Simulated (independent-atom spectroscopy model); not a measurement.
Simulated: specular X-ray reflectivity by Parratt recursion with Névot-Croce roughness and Henke factors; no beam divergence or background; θ is the grazing angle of incidence, not 2θ. Photon energy 6930.3 eV (λ = 1.7890 Å).

Q: A film of AlAs lies on GaN (density 6.15 g/cm³, roughness 0.87 nm). What thickness, density and surface roughness give this curve?

```
θ (°)  log₁₀ R
  0.1    -0.01
 0.15    -0.02
  0.2    -0.03
 0.25    -0.04
  0.3    -0.07
 0.35    -0.15
  0.4    -0.89
 0.45    -1.30
  0.5    -1.41
 0.55    -1.62
  0.6    -1.95
 0.65    -2.43
  0.7    -3.22
 0.75    -4.39
  0.8    -3.33
 0.85    -3.03
  0.9    -2.97
 0.95    -3.05
    1    -3.24
 1.05    -3.56
  1.1    -4.06
 1.15    -4.94
  1.2    -4.94
 1.25    -4.39
  1.3    -4.19
 1.35    -4.17
  1.4    -4.26
 1.45    -4.46
  1.5    -4.79
 1.55    -5.31
  1.6    -6.11
 1.65    -5.92
  1.7    -5.50
 1.75    -5.34
  1.8    -5.34
 1.85    -5.44
  1.9    -5.66
 1.95    -5.99
    2    -6.50
 2.05    -7.19
  2.1    -7.04
 2.15    -6.69
  2.2    -6.57
 2.25    -6.58
  2.3    -6.70
 2.35    -6.92
  2.4    -7.26
 2.45    -7.76
  2.5    -8.34
 2.55    -8.27
  2.6    -8.00
 2.65    -7.90
  2.7    -7.93
 2.75    -8.07
  2.8    -8.30
 2.85    -8.64
```

A: The curve was made with thickness 11.3 nm, density 3.53 g/cm³ and roughness 0.83 nm. In a fit the fringe spacing fixes the thickness, the fringe contrast the density (the film is lighter than the substrate, whose critical angle can dominate), and the decay at high angle the roughness. Three successive clear minima on this grid, from 1.6° to 2.5°, give λ/(2Δsin θ) ≈ 11 nm without a refraction correction.
